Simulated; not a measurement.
Li (hcp (Mg type), P6_3/mmc) is relaxed with the unnamed program at the PBE level (PAW). What lattice parameters of the conventional cell result?

a = 3.054 Å, c = 5.004 Å.

The first step of the workflow began from a Materials Project structure, measured or hypothetical; the Crystallography Open Database files this formula in space group No. 194, but the cells were not matched. It is not the phase usual at ambient conditions (space group No. 229). The cell was relaxed with PBE under the symmetry of its start; whether a distortion lowers the energy is not shown. Axis ratios of metals converge slowly with the k-mesh, so a and c are less sure than the volume.

Potentials: the later of the program's two PAW sets.
